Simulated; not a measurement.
TiAs₄Si₂:
```yaml
crystal:
  lattice:
    - [3.70062, 0.00000, 0.00000]
    - [-1.85031, 3.20483, 0.00000]
    - [0.00000, 0.00000, 46.00000]
  atoms:
    - { symbol: As, position: [0.33333, 0.66667, 0.39394] }
    - { symbol: Si, position: [0.66667, 0.33333, 0.41745] }
    - { symbol: As, position: [0.66667, 0.33333, 0.46822] }
    - { symbol: Ti, position: [0.00000, 0.00000, 0.50000] }
    - { symbol: As, position: [0.33333, 0.66667, 0.53178] }
    - { symbol: Si, position: [0.33333, 0.66667, 0.58255] }
    - { symbol: As, position: [0.66667, 0.33333, 0.60606] }
```
The layer is periodic in x and y and isolated along z.

Relaxed with PBE.

Q: All from PBE (plane waves, PAW), unless another level is named. Give the dynamical stability at Γ.

A: no clearly imaginary mode.

Q: Next, the highest zone-centre frequency?

A: 449 cm⁻¹.

Space group P-3m1 (MA2Z4 (octahedral core, outer Z over the far inner Z)-type). The layer was typed in or built on a layer type; whether it exists free-standing was not checked. The PBE relaxation kept the symmetry of its start. No spin polarisation was allowed. As this level gives no gap, phonon frequencies hold no LO–TO term and depend on the k-mesh and smearing (Fermi–Dirac, 0.1 eV here).

Potentials: the later of the program's two PAW sets.
